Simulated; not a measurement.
A run. Input:

Input:
```yaml
crystal:
  lattice:
    - [1.944928385, 1.1229049267, 7.0348104478]
    - [-1.944928385, 1.1229049267, 7.0348104478]
    - [0.0, -2.2458098533, 7.0348104478]
  atoms:
    - { symbol: Sr, position: [0.7698249947, 0.7698249947, 0.7698249947] }
    - { symbol: Sr, position: [0.2301750053, 0.2301750053, 0.2301750053] }
    - { symbol: N, position: [0.5, 0.5, 0.5] }
    - { symbol: Cl, position: [0.0, 0.0, 0.0] }
kpoints:
  mp_grid: { grid: [8, 8, 8] }
hamiltonian:
  xc: r2scan
  pseudopotentials: { kind: paw }
scf:
  occupations: { method: gaussian, width: 0.01 }
relax:
  f_tol: 0.01
  max_steps: 60
  cell: { stress_tol: 0.008 }
output: { eigenvalues: true }
```

Output (shortened):

```
basis.fft_grid_basis auto: the FFT boxes are laid along the combinations [[1, 0, -1], [0, 1, -1], [0, 0, 1]] of the cell's own vectors, 3.890, 3.890 and 7.385 …
Pseudopotential: Sr, paw, valence charge 10
Pseudopotential: N, paw, valence charge 5
Pseudopotential: Cl, paw, valence charge 7
Functional definition: r2SCAN
Crystal: 4 atoms, lattice volume = 92.183 Å³
Basis set: ecut = 500 eV, 2335 PW (Γ), FFT grids on a1−a3, a2−a3, a3, exchange–correlation on 120×120×216 points (64 copies of the dense FFT grid, shifted against one another)
Bands: 20, of which v1, the nominal top of the filled ones, is band 16 counted from 1 (15 counted from 0)
Symmetry: 12 space group operations
Space group: R-3m (ITA 166), of the structure as read, at distance tolerance 4.5e-5 Å
k-points: 65 of 512
SCF iter   1: F=—  HF=-8585.168666 eV  |F-HF|=—  |Δ(HF+E_count)|=         —  Δρ=6.24e-3  dr2=5.89e-2  dr2_τ=7.61e-2  ethr=1.77e-3  ⟨swp⟩=9.9  Hψ=9301  notcnv=0
preconditioner: auto → Resta (q_TF=auto, 2.287 Å⁻¹)
SCF iter   2: F=—  HF=-8585.293305 eV  |F-HF|=—  |Δ(HF+E_count)|=   1.25e-1  Δρ=4.19e-3  dr2=7.38e-3  dr2_τ=2.77e-3  ethr=1.84e-4  ⟨swp⟩=3.1  Hψ=3121  notcnv=0
SCF iter   3: F=—  HF=-8585.293865 eV  |F-HF|=—  |Δ(HF+E_count)|=   5.61e-4  Δρ=1.84e-3  dr2=2.19e-3  dr2_τ=1.92e-4  ethr=2.31e-5  ⟨swp⟩=2.6  Hψ=2060  notcnv=0
SCF iter   4: F=—  HF=-8585.293702 eV  |F-HF|=—  |Δ(HF+E_count)|=   1.63e-4  Δρ=7.97e-4  dr2=3.15e-4  dr2_τ=2.99e-5  ethr=6.84e-6  ⟨swp⟩=2.1  Hψ=1744  notcnv=0
SCF iter   5: F=—  HF=-8585.293646 eV  |F-HF|=—  |Δ(HF+E_count)|=   5.65e-5  Δρ=2.05e-4  dr2=2.33e-5  dr2_τ=1.98e-6  ethr=9.85e-7  ⟨swp⟩=2.2  Hψ=2159  notcnv=0
SCF iter   6: F=—  HF=-8585.293644 eV  |F-HF|=—  |Δ(HF+E_count)|=   2.42e-6  Δρ=3.41e-5  dr2=7.56e-7  dr2_τ=5.41e-8  ethr=7.28e-8  ⟨swp⟩=2.3  Hψ=2043  notcnv=0
SCF iter   7: F=-8585.293644 eV  HF=-8585.293644 eV  |F-HF|=1.14e-8  |Δ(HF+E_count)|=   1.27e-8  Δρ=6.26e-6  dr2=3.87e-8  dr2_τ=6.13e-9  ethr=3.13e-10  ⟨swp⟩=7.4  Hψ=7274  notcnv=0
SCF 1 converged in 7 iterations: F = -8585.293644 eV  dr2 = 3.87e-8
relax step   1: F+E_penalty+E_count = -8585.29364359 eV  Δ(F+E_penalty+E_count) = +0.000e0 eV  max|allowed force component| = 2.586e-3 eV/Å  Δτ_max = 0.0000 Å  P = -0.042 GPa  Ω = 92.183 Å³  (7 SCF iters, dr2 threshold 1.00e-7 eV, accepted)
Crystal: 4 atoms, lattice volume = 92.075 Å³
iter 1 solved again at ethr=5.99e-8 eV; its pass at ethr=3.10e-3 eV (dr2=1.92e-5 eV) is discarded
SCF iter   1: F=—  HF=-8585.293610 eV  |F-HF|=—  |Δ(HF+E_count)|=         —  Δρ=1.02e-4  dr2=1.58e-5  dr2_τ=7.84e-5  ethr=5.99e-8  ⟨swp⟩=3.4  Hψ=9507  notcnv=0
preconditioner: auto → Resta (q_TF=auto, 2.288 Å⁻¹)
SCF iter   2: F=—  HF=-8585.293666 eV  |F-HF|=—  |Δ(HF+E_count)|=   5.58e-5  Δρ=6.37e-5  dr2=4.52e-6  dr2_τ=4.82e-7  ethr=4.93e-8  ⟨swp⟩=2.0  Hψ=2535  notcnv=0
SCF iter   3: F=—  HF=-8585.293664 eV  |F-HF|=—  |Δ(HF+E_count)|=   1.96e-6  Δρ=3.15e-5  dr2=1.54e-6  dr2_τ=1.32e-7  ethr=1.41e-8  ⟨swp⟩=2.0  Hψ=1755  notcnv=0
SCF iter   4: F=—  HF=-8585.293663 eV  |F-HF|=—  |Δ(HF+E_count)|=   2.46e-7  Δρ=8.29e-6  dr2=7.59e-8  dr2_τ=6.99e-9  ethr=4.81e-9  ⟨swp⟩=2.3  Hψ=1826  notcnv=0
SCF iter   5: F=-8585.293663 eV  HF=-8585.293663 eV  |F-HF|=2.32e-9  |Δ(HF+E_count)|=   3.93e-8  Δρ=1.53e-6  dr2=1.72e-9  dr2_τ=8.05e-10  ethr=1.90e-11  ⟨swp⟩=4.4  Hψ=6917  notcnv=0
SCF 2 converged in 5 iterations: F = -8585.293663 eV  dr2 = 1.72e-9
relax step   2: F+E_penalty+E_count = -8585.29366343 eV  Δ(F+E_penalty+E_count) = -1.984e-5 eV  max|allowed force component| = 7.007e-3 eV/Å  Δτ_max = 0.0009 Å  P = +0.012 GPa  Ω = 92.075 Å³  energy of the carried Pulay correction = +1.631e-5 eV  (5 SCF …
Crystal: 4 atoms, lattice volume = 92.051 Å³
iter 1 solved again at ethr=1.72e-7 eV; its pass at ethr=3.10e-3 eV (dr2=5.50e-5 eV) is discarded
SCF iter   1: F=—  HF=-8585.293591 eV  |F-HF|=—  |Δ(HF+E_count)|=         —  Δρ=1.91e-4  dr2=5.84e-5  dr2_τ=1.74e-4  ethr=1.72e-7  ⟨swp⟩=3.0  Hψ=8708  notcnv=0
preconditioner: auto → Resta (q_TF=auto, 2.288 Å⁻¹)
SCF iter   2: F=—  HF=-8585.293651 eV  |F-HF|=—  |Δ(HF+E_count)|=   6.02e-5  Δρ=9.89e-5  dr2=7.73e-6  dr2_τ=2.84e-6  ethr=1.72e-7  ⟨swp⟩=2.0  Hψ=2239  notcnv=0
SCF iter   3: F=—  HF=-8585.293650 eV  |F-HF|=—  |Δ(HF+E_count)|=   1.31e-6  Δρ=3.71e-5  dr2=1.42e-6  dr2_τ=1.39e-7  ethr=2.42e-8  ⟨swp⟩=2.0  Hψ=1755  notcnv=0
SCF iter   4: F=—  HF=-8585.293651 eV  |F-HF|=—  |Δ(HF+E_count)|=   1.74e-6  Δρ=1.27e-5  dr2=1.45e-7  dr2_τ=6.48e-9  ethr=4.42e-9  ⟨swp⟩=2.5  Hψ=2147  notcnv=0
SCF iter   5: F=—  HF=-8585.293651 eV  |F-HF|=—  |Δ(HF+E_count)|=   7.12e-9  Δρ=2.47e-6  dr2=9.89e-9  dr2_τ=5.69e-10  ethr=4.54e-10  ⟨swp⟩=2.9  Hψ=2173  notcnv=0
SCF iter   6: F=-8585.293651 eV  HF=-8585.293651 eV  |F-HF|=2.00e-11  |Δ(HF+E_count)|=  6.91e-10  Δρ=4.60e-7  dr2=2.62e-10  dr2_τ=1.85e-11  ethr=5.24e-12  ⟨swp⟩=6.2  Hψ=6029  notcnv=0
SCF 3 converged in 6 iterations: F = -8585.293651 eV  dr2 = 2.62e-10
relax step   3: F+E_penalty+E_count = -8585.29365137 eV  Δ(F+E_penalty+E_count) = +1.206e-5 eV  max|allowed force component| = 1.583e-2 eV/Å  Δτ_max = 0.0015 Å  P = +0.050 GPa  Ω = 92.051 Å³  energy of the carried Pulay correction = +2.010e-5 eV  (6 SCF …
Crystal: 4 atoms, lattice volume = 92.101 Å³
iter 1 solved again at ethr=1.43e-7 eV; its pass at ethr=3.10e-3 eV (dr2=4.57e-5 eV) is discarded
SCF iter   1: F=—  HF=-8585.293643 eV  |F-HF|=—  |Δ(HF+E_count)|=         —  Δρ=1.62e-4  dr2=4.71e-5  dr2_τ=8.20e-5  ethr=1.43e-7  ⟨swp⟩=3.3  Hψ=8628  notcnv=0
preconditioner: auto → Resta (q_TF=auto, 2.288 Å⁻¹)
SCF iter   2: F=—  HF=-8585.293673 eV  |F-HF|=—  |Δ(HF+E_count)|=   3.04e-5  Δρ=8.80e-5  dr2=6.66e-6  dr2_τ=2.42e-6  ethr=1.43e-7  ⟨swp⟩=2.2  Hψ=2067  notcnv=0
SCF iter   3: F=—  HF=-8585.293671 eV  |F-HF|=—  |Δ(HF+E_count)|=   2.77e-6  Δρ=2.67e-5  dr2=1.16e-6  dr2_τ=7.00e-8  ethr=2.08e-8  ⟨swp⟩=2.0  Hψ=1755  notcnv=0
SCF iter   4: F=—  HF=-8585.293667 eV  |F-HF|=—  |Δ(HF+E_count)|=   3.20e-6  Δρ=7.84e-6  dr2=8.33e-8  dr2_τ=3.48e-9  ethr=3.63e-9  ⟨swp⟩=2.4  Hψ=2127  notcnv=0
SCF iter   5: F=—  HF=-8585.293667 eV  |F-HF|=—  |Δ(HF+E_count)|=   1.62e-8  Δρ=1.38e-6  dr2=5.61e-9  dr2_τ=5.81e-10  ethr=2.60e-10  ⟨swp⟩=2.2  Hψ=1852  notcnv=0
SCF iter   6: F=—  HF=-8585.293667 eV  |F-HF|=—  |Δ(HF+E_count)|=   1.29e-9  Δρ=4.65e-7  dr2=2.25e-10  dr2_τ=1.51e-11  ethr=1.75e-11  ⟨swp⟩=2.0  Hψ=2170  notcnv=0
SCF iter   7: F=—  HF=-8585.293667 eV  |F-HF|=—  |Δ(HF+E_count)|=  9.46e-11  Δρ=1.04e-7  dr2=1.26e-11  dr2_τ=1.72e-12  ethr=1.00e-12  ⟨swp⟩=2.8  Hψ=2355  notcnv=0
SCF iter   8: F=-8585.293667 eV  HF=-8585.293667 eV  |F-HF|=7.28e-12  |Δ(HF+E_count)|=  1.82e-12  Δρ=2.11e-8  dr2=2.95e-13  dr2_τ=6.01e-14  ethr=1.00e-12  ⟨swp⟩=6.1  Hψ=6313  notcnv=0
SCF 4 converged in 8 iterations: F = -8585.293667 eV  dr2 = 2.95e-13
relax step   4: F+E_penalty+E_count = -8585.29366748 eV  Δ(F+E_penalty+E_count) = -4.043e-6 eV  max|allowed force component| = 4.678e-4 eV/Å  Δτ_max = 0.0005 Å  P = +0.003 GPa  Ω = 92.101 Å³  energy of the carried Pulay correction = +1.246e-5 eV  (8 SCF iters, accepted)
Crystal: 4 atoms, lattice volume = 92.101 Å³
iter 1 solved again at ethr=2.55e-6 eV; its pass at ethr=3.10e-3 eV (dr2=8.17e-4 eV) is discarded
SCF iter   1: F=—  HF=-8585.293653 eV  |F-HF|=—  |Δ(HF+E_count)|=         —  Δρ=3.95e-6  dr2=8.82e-9  dr2_τ=2.27e-9  ethr=2.55e-6  ⟨swp⟩=3.3  Hψ=12551  notcnv=0
preconditioner: auto → Resta (q_TF=auto, 2.288 Å⁻¹)
SCF iter   2: F=—  HF=-8585.293653 eV  |F-HF|=—  |Δ(HF+E_count)|=   3.52e-7  Δρ=3.07e-6  dr2=8.81e-9  dr2_τ=2.90e-9  ethr=2.76e-11  ⟨swp⟩=4.0  Hψ=4031  notcnv=0
SCF iter   3: F=—  HF=-8585.293653 eV  |F-HF|=—  |Δ(HF+E_count)|=   1.24e-9  Δρ=1.56e-6  dr2=1.32e-9  dr2_τ=5.26e-10  ethr=2.75e-11  ⟨swp⟩=2.0  Hψ=1612  notcnv=0
SCF iter   4: F=—  HF=-8585.293653 eV  |F-HF|=—  |Δ(HF+E_count)|=  7.28e-11  Δρ=1.01e-6  dr2=4.39e-10  dr2_τ=1.42e-10  ethr=4.12e-12  ⟨swp⟩=1.1  Hψ=1309  notcnv=0
SCF iter   5: F=—  HF=-8585.293653 eV  |F-HF|=—  |Δ(HF+E_count)|=  1.56e-10  Δρ=7.55e-8  dr2=2.32e-12  dr2_τ=9.03e-13  ethr=1.37e-12  ⟨swp⟩=2.0  Hψ=2160  notcnv=0
SCF iter   6: F=-8585.293653 eV  HF=-8585.293653 eV  |F-HF|=1.82e-12  |Δ(HF+E_count)|=  5.46e-12  Δρ=1.63e-8  dr2=2.79e-13  dr2_τ=4.77e-14  ethr=1.00e-12  ⟨swp⟩=6.5  Hψ=6458  notcnv=0
SCF 5 converged in 6 iterations: F = -8585.293653 eV  dr2 = 2.79e-13
relax step   5: F+E_penalty+E_count = -8585.29365255 eV  Δ(F+E_penalty+E_count) = +1.493e-5 eV  max|allowed force component| = 4.652e-4 eV/Å  Δτ_max = 0.0000 Å  P = +0.003 GPa  Ω = 92.101 Å³  stress off target by 7.86e-3 GPa  SCF on the basis re-selected at …
basis re-selected at this cell: Δ(F+E_penalty+E_count) = +1.493e-5 eV, ΔP =  0.000 GPa vs the last step
the relaxation is at rest under the 12 symmetry operations that the run kept from its start: a minimum is not shown …
SCF converged after 6 iterations
Free energy (F): -8585.293653 eV
Harris-Foulkes:  -8585.293653 eV  (|F-HF|=1.82e-12)
Internal energy: -8585.293653 eV  (E = F + TS)
E sigma→0 (E₀):  -8585.293653 eV
Fermi energy:    8.545811 eV
--- Per-component energies (eV) ---
  E_band       = -188.510724
  E_kinetic    = 784.079914
  E_local      = -1690.553138  (includes V_loc(G=0)·N_el)
  E_nonlocal   = 475.687326
  E_hartree    = 443.022173
  E_xc         = -493.258172
  E_vxc        = -577.923610  (∫ρ·V_xc dr)
  E_paw        = -6225.788902  (= ΣΔE_a)
  E_vpaw       = -96.809783  (= ΣTr[D̂ρ^β])
  E_aug_tail   = 0.000051  (compensation charges beyond the density's cutoff)
  E_vtau       = 30.964163  (kinetic-family band-sum trace: ∫τ·v_τ [+ j·A + Jᵃ·Aᵃ] dr)
  E_ewald      = -1878.024860
  E_core_change = -0.458044  (= ΣΔE_core)
  E_smearing   =  0.000000  (= −TS)
  E_closure    = 0.000000  (closes the sum)
  Σ components = -8585.293653   (vs F -8585.293653, Δ=0.00e0)
  [band-id]    e_kinetic+e_local+e_nonlocal+2·e_hartree+e_vxc+e_vpaw+e_augmentation_tail+e_vtau = -188.510732   (vs E_band -188.510724, Δ=-7.30e-6)
--- Forces (eV/Å), atoms counted from 1 ---
  atom   1  Sr     0.00000000     0.00000000     0.00046518
  atom   2  Sr     0.00000000     0.00000000    -0.00046518
  atom   3  N      0.00000000     0.00000000     0.00000000
  atom   4  Cl     0.00000000     0.00000000     0.00000000
  max |Σ_I F_I| component: 2.31e-18 eV/Å
--- Stress (GPa, compression-positive) ---
        0.007859       0.000000       0.000000
        0.000000       0.007859       0.000000
        0.000000       0.000000      -0.005239
  P = ⅓ Tr σ = 0.0035 GPa (0.035 kbar)
--- Band table (eV; the first three rows and the last of 65) ---
  k-point 0: bands = ["-27.6647", "-27.5715", "-10.3371", "-8.9735", "-8.9202", "-8.9202", "-8.9168", "-8.8310", "-8.8310", "-3.7187", "2.1681", "3.3240", "3.3240", "6.5339", "7.2620", "7.2620", "9.9678", "11.3974", "12.1902", "12.1902"]
  k-point 1: bands = ["-27.6558", "-27.5691", "-10.2650", "-9.2181", "-9.0408", "-8.9479", "-8.8751", "-8.8345", "-8.6729", "-3.6935", "2.2220", "3.0857", "3.2781", "6.6216", "7.0407", "7.2849", "10.5267", "11.5140", "11.8801", "12.5308"]
  k-point 2: bands = ["-27.6330", "-27.5643", "-10.0860", "-9.4866", "-9.2344", "-9.0067", "-8.8890", "-8.8503", "-8.5959", "-3.6348", "2.3177", "2.5504", "3.1691", "6.7384", "6.9562", "7.3367", "10.9033", "11.4382", "12.3456", "12.6350"]
  k-point 64: bands = ["-27.6626", "-27.5737", "-10.1386", "-9.6302", "-8.9203", "-8.9203", "-8.8310", "-8.8310", "-8.4272", "-3.7649", "2.2618", "3.3382", "3.3382", "6.1100", "7.1778", "7.1778", "10.9198", "11.7387", "12.4132", "12.6641"]
--- Relaxed structure (4 steps of the walk, 3 accepted, 1 SCFs on fresh bases) ---
  F+E_penalty+E_count = -8585.29365255 eV   max|allowed force component| = 4.652e-4 eV/Å   (the final SCF, on the basis selected at the relaxed cell)
  cell:  # Å, volume = 92.1009 Å³
    - [1.9440818711944008, 1.1224161916774242, 7.03467352520428]
    - [-1.9440818711944008, 1.1224161916774242, 7.03467352520428]
    - [0.0, -2.24483238330485, 7.034673525212258]
  atoms:
    - { symbol: Sr, position: [0.7698061873990945, 0.7698061873990945, 0.7698061873990946] }
    - { symbol: Sr, position: [0.2301938126009056, 0.2301938126009056, 0.23019381260090566] }
    - { symbol: N, position: [0.5, 0.5, 0.5000000000000001] }
    - { symbol: Cl, position: [0.0, 0.0, 0.0] }
```

Cost: very roughly 70 core-seconds on shared cores.

The workflow started from a Materials Project entry (that database holds measured and hypothetical structures alike); the Crystallography Open Database files this formula in space group No. 166, but the cells were not matched. Its standing as an ambient phase is unchecked. The r²SCAN relaxation kept the symmetry of its start; whether a distortion lowers the energy is not shown. Spin–orbit coupling is left out wherever it is not named.

Potentials: the later of the program's two PAW sets.

The program is a plane-wave DFT code.
